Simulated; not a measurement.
HfAs₄Si₂:
```yaml
crystal:
  lattice:
    - [3.77769, 0.00000, 0.00000]
    - [-1.88885, 3.27158, 0.00000]
    - [0.00000, 0.00000, 46.00000]
  atoms:
    - { symbol: As, position: [0.33333, 0.66667, 0.39254] }
    - { symbol: Si, position: [0.66667, 0.33333, 0.41543] }
    - { symbol: As, position: [0.66667, 0.33333, 0.46610] }
    - { symbol: Hf, position: [0.00000, 0.00000, 0.50000] }
    - { symbol: As, position: [0.33333, 0.66667, 0.53390] }
    - { symbol: Si, position: [0.33333, 0.66667, 0.58457] }
    - { symbol: As, position: [0.66667, 0.33333, 0.60746] }
```
The layer is periodic in x and y and isolated along z.

Relaxed with PBE.

Question: Tabulate the total density of states from PBE in a plane-wave PAW code.

Answer: States/eV per cell of 7 atoms, means over 0.25 eV bins, energy of the bin centre from the Fermi level.

```
E (eV)  total
------  -----
-7.85    3.66
-7.60    1.83
-7.35    1.44
-7.10    1.32
-6.85    2.92
-6.60    0.69
-6.35    0.47
-6.10    0.50
-5.85    0.64
-5.60    0.71
-5.35    0.00
-5.10    2.72
-4.85    2.91
-4.60    1.95
-4.35    5.45
-4.10    4.41
-3.85    6.17
-3.60    3.48
-3.35    4.49
-3.10    4.98
-2.85    4.17
-2.60    3.76
-2.35    5.27
-2.10    4.90
-1.85    9.37
-1.60    6.21
-1.35    3.73
-1.10    1.25
-0.85    1.22
-0.60    1.59
-0.35    0.82
-0.10    1.24
0.15     1.47
0.40     1.81
0.65     3.42
0.90     1.27
1.15     2.29
1.40     4.13
1.65     6.83
1.90     4.37
2.15     4.29
2.40     3.78
2.65     5.06
2.90     5.88
3.15     7.57
3.40     5.98
3.65     5.93
3.90     5.16
4.15     4.12
4.40     4.72
```

Space group P-3m1 (MA2Z4 (octahedral core, outer Z over the far inner Z)-type). The layer was typed in or built on a layer type; whether it exists free-standing was not checked. Symmetry was held in the PBE relaxation; its stability against distortions is not shown here. The run is not spin-polarised. Scalar-relativistic: spin–orbit coupling is off unless named, which matters more the heavier the elements.

Potentials: the later of the program's two PAW sets.
